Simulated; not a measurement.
The slice is one period of a {100} plane through atoms; its size isn't given.

These are r2SCAN (plane waves to 500 eV, PAW, scalar-relativistic) values and carry that method's errors. Inside the PAW spheres the values are not all-electron values, and peaks at nuclei hang on which shells count as valence.

```
|99998754211111111111111124578999|
|99998653211011111111101123568999|
|99987643210001111111000123467899|
|88876532100000111110000012356788|
|77665431100000011100000011345667|
|55543321000000111110000001233455|
|44332110000001111111000000112334|
|22221100000112222222110000011222|
|11110000001123344433211000000111|
|11100000012334555554332100000011|
|11000000113456677766543110000001|
|11100000123567888887653210000011|
|11110001234678999998764321000111|
|11111011235689999999865321101111|
|11111111245789999999875421111111|
|11111111245789999999875421111111|
|11111111245789999999875421111111|
|11111011235689999999865321101111|
|11110001234678999998764321000111|
|11100000123567888887653210000011|
|11000000113456677766543110000001|
|11100000012334555554332100000011|
|11110000001123344433211000000111|
|22221100000112222222110000011222|
|44332110000001111111000000112334|
|55543321000000111110000001233455|
|77665431100000011100000011345667|
|88876532100000111110000012356788|
|99987643210001111111000123467899|
|99998653211011111111101123568999|
|99998754211111111111111124578999|
|99998754211111111111111124578999|
```
Scale: ten equal steps from -1.71 (start of '0') to 0.62 (end of '9'), in the order '0123456789'. Values: log₁₀ of the valence density in e/Å³. The map has 32 points along u (one character each, u = 0 at the left) and 32 along v (v = 0 in the bottom row). The scale is logarithmic, as a density can span decades between atoms and voids.

```
|xxx@@@%=.   :=+***+=:   .=%@@@xx|
|xxx@@@#-    :=+++++=:    -#@@@xx|
|x@@@@%*:    .-=====-.    :*%@@@@|
|@@@@@#=.    ..:::::..    .=#@@@@|
|@@@%#+:                   :+#%@@|
|%%#*=:                     :=*#%|
|==-:.                       .:-=|
|..             ...             .|
|            .:-===-:.           |
|           :=*#%%%#*=:          |
|          :+#%@@@@@%#+:         |
|:::..    .=#@@@@@@@@@#=.    ..::|
|===-.    :*%@@@@x@@@@%*:    .-==|
|+++=:    -#@@@xxxxx@@@#-    :=++|
|**+=:   .=%@@@xxxxx@@@%=.   :=+*|
|**+=:   .=%@@xxxxxxx@@%=.   :=+*|
|**+=:   .=%@@@xxxxx@@@%=.   :=+*|
|+++=:    -#@@@xxxxx@@@#-    :=++|
|===-.    :*%@@@@x@@@@%*:    .-==|
|:::..    .=#@@@@@@@@@#=.    ..::|
|          :+#%@@@@@%#+:         |
|           :=*#%%%#*=:          |
|            .:-===-:.           |
|..             ...             .|
|==-:.                       .:-=|
|%%#*=:                     :=*#%|
|@@@%#+:                   :+#%@@|
|@@@@@#=.    ..:::::..    .=#@@@@|
|x@@@@%*:    .-=====-.    :*%@@@@|
|xxx@@@#-    :=+++++=:    -#@@@xx|
|xxx@@@%=.   :=+***+=:   .=%@@@xx|
|xxxx@@%=.   :=+***+=:   .=%@@xxx|
```
Scale: ten equal steps from 0.01 (start of ' ') to 0.88 (end of '@'), in the order ' .:-=+*#%@'. Values: electron localisation function (ELF). The map has 32 points along u (one character each, u = 0 at the left) and 32 along v (v = 0 in the bottom row). Points within 0.5 Å of a nucleus are blanked (x), as the pseudised field means little there.

**Question.** Which relaxed crystal do these maps come from?
A. K₂S (anti-fluorite)
B. Na₂Te (anti-fluorite)
C. ZrO₂ (fluorite)

**Answer.** A, K₂S (anti-fluorite). Atoms on the slice: K at (0.50, 0.50); K at (0.00, 0.00)

All were relaxed with their symmetry unable to fall. Spin-orbit coupling is left out. This is a high-temperature form of ZrO2. ZrO2 is run without spin polarisation.
